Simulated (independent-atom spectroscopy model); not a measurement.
## Ion backscattering of HfMnGe

Material: HfMnGe, density 10.27 g/cm³ (from a DFT-relaxed cell). Calculated for a thin film: kinematic factor at the mean atomic weight, Rutherford cross section in the laboratory frame with L'Ecuyer screening, area = atoms × cross section. Energy loss, isotope splitting and nuclear resonances are left out, resolution is ideal, and atoms about as light as the ion give no peak.

Conditions: 0.2 MeV ¹H ions, scattering angle 150°.

```tsv
energy (keV)	assignment	relative intensity	kinematic factor	cross section (b/sr)
186.8	Mn	12.8	0.9339	22.8
189.9	Ge	20.8	0.9496	37.1
195.8	Hf	100.0	0.9792	179
```

Task: How do the shares of the listed intensity compare with the atomic fractions?

Result: Hf: 74.9 % of the intensity, 33.3 % of the atoms; Ge: 15.6 % of the intensity, 33.3 % of the atoms; Mn: 9.6 % of the intensity, 33.3 % of the atoms. The Rutherford cross section grows roughly as Z².
